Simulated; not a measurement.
Input:

BP:
```xyz
2
Lattice="0.0000 2.2601 2.2601 2.2601 0.0000 2.2601 2.2601 2.2601 0.0000" Properties=species:S:1:pos:R:3 pbc="T T T"
B      0.0000     0.0000     0.0000
P      3.3902     3.3902     3.3902
```

This is the PBEsol-relaxed structure. x, y and z are the axes in which the lattice vectors are written.

Question: All from PBEsol (plane waves, PAW), unless another level is named. Give the Hill bulk and shear moduli.

Answer: 170 and 163 GPa.

Question: Give the elastic constants (relaxed ions, GPa).

Answer: C11 = 346, C12 = 81.1, C44 = 188.

Question: Predict the piezoelectric stress constants (proper, relaxed ions, C/m²).

Answer: e14 = e25 = e36 = 0.11.

Space group F-43m (zinc blende). Symmetry was held in the PBEsol relaxation.

Potentials: the earlier of the program's two PAW sets. The files were generated under PBE; for other functionals the program regenerates the frozen cores, and for LDA and PBEsol the local potential too.
